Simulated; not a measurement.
BP:
```cif
data_B4P4
_chemical_formula_sum 'B4 P4'
_space_group_name_H-M_alt 'P 1'
_space_group_IT_number 1
_cell_length_a 6.23416
_cell_length_b 3.21723
_cell_length_c 5.36337
_cell_angle_alpha 90.000
_cell_angle_beta 90.000
_cell_angle_gamma 90.000
loop_
_space_group_symop_operation_xyz
  'x, y, z'
loop_
_atom_site_label
_atom_site_type_symbol
_atom_site_fract_x
_atom_site_fract_y
_atom_site_fract_z
_atom_site_occupancy
B1 B 0.16261 0.25000 0.39969 1
B2 B 0.33739 0.75000 0.89969 1
B3 B 0.83739 0.75000 0.60031 1
B4 B 0.66261 0.25000 0.10031 1
P1 P 0.83851 0.25000 0.39236 1
P2 P 0.66149 0.75000 0.89236 1
P3 P 0.16149 0.75000 0.60764 1
P4 P 0.33851 0.25000 0.10764 1
```

This is the r²SCAN+D4-relaxed structure.

**Question.** All from r²SCAN+D4 in a plane-wave PAW code, unless another level is named. Predict the Bader charges.

**Answer.** B +0.64, P -0.64 e.

Space group Pnma. The start of the workflow was typed in or built on a structure type; neither database checked (COD, Materials Project) lists it. It is not the phase usual at ambient conditions (space group No. 216). The cell was relaxed with r²SCAN+D4 under the symmetry of its start; its stability against distortions is not shown here. The volume moved by 25 % from the start of the relaxation.

Potentials: the later of the program's two PAW sets.
